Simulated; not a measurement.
The relaxed structure here is a generated cell of ZrS2: the first start was made by a random draw of sites in a space group, and the end was not matched to a known phase here, so it may be hypothetical. Known forms of ZrS2 include space group No. 164.

The end point of a relaxation of ZrS2. Space group P6/mmm (No. 191). Level of theory: PBEsol (plane waves to 420 eV, PAW, scalar-relativistic).

```xyz
9
Lattice="8.8006 0.0000 0.0000 -4.4003 7.6215 0.0000 0.0000 0.0000 7.5156" Properties=species:S:1:pos:R:3 pbc="T T T"
S      3.0406     3.3255     3.7578
S      4.4003     0.9705     3.7578
S      5.7600     3.3255     3.7578
S      1.3597     4.2960     3.7578
S      0.0000     6.6511     3.7578
S     -1.3597     4.2960     3.7578
Zr     0.0000     0.0000     1.2474
Zr     0.0000     0.0000     6.2682
Zr     0.0000     0.0000     3.7578
```

```json
{
  "volume_per_atom": "56.01 Å³",
  "band_gap": "no gap (metallic)",
  "Density of states at the Fermi level": "about 1.8 states/eV/atom (0.05 eV Fermi–Dirac broadening, 6×6×6 k-mesh)",
  "shortest_distances": "S–S 1.94 Å; Zr–Zr 2.49 Å",
  "k-mesh": "6×6×6"
}
```

The relaxed cell has no Zr–S bonds: it has come apart into Zr chains along c and bonded S–S pairs (1.94 Å), so its volume and metallic state are not those of a normal zirconium sulfide. The run was not spin-polarised. A magnetic state may lie lower.

The run could not lose the symmetry of its start, so the end can be a saddle point.
